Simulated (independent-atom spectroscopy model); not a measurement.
# X-ray reflectivity of LiNbO₃ / GaAs

Simulated: specular X-ray reflectivity by Parratt recursion with Névot-Croce roughness and Henke factors; no beam divergence or background; θ is the grazing angle of incidence, not 2θ. Photon energy 8047.8 eV; layers from the top.

```tsv
layer	density (g/cm³)	thickness (nm)	roughness of its top (nm)
LiNbO₃	4.08	4.08	0.24
GaAs	5.32	substrate	0.61
```

(θ (°), log₁₀ R): (0.100, -0.01), (0.150, -0.02), (0.200, -0.03), (0.250, -0.04), (0.300, -0.12), (0.350, -1.02), (0.400, -1.54), (0.450, -1.92), (0.500, -2.22), (0.550, -2.46), (0.600, -2.65), (0.650, -2.78), (0.700, -2.88), (0.750, -2.96), (0.800, -3.03), (0.850, -3.10), (0.900, -3.16), (0.950, -3.24), (1.000, -3.31), (1.050, -3.39), (1.100, -3.48), (1.150, -3.57), (1.200, -3.67), (1.250, -3.77), (1.300, -3.87), (1.350, -3.98), (1.400, -4.08), (1.450, -4.18), (1.500, -4.27), (1.550, -4.35), (1.600, -4.42), (1.650, -4.48), (1.700, -4.53), (1.750, -4.58), (1.800, -4.62), (1.850, -4.66), (1.900, -4.69), (1.950, -4.73), (2.000, -4.78), (2.050, -4.82)

The reflectivity stays below one half from 0.35° on. Away from its ends the grid shows no minima deeper than 0.02 in log₁₀ R, and log₁₀ R is -4.8 at 2.05°.
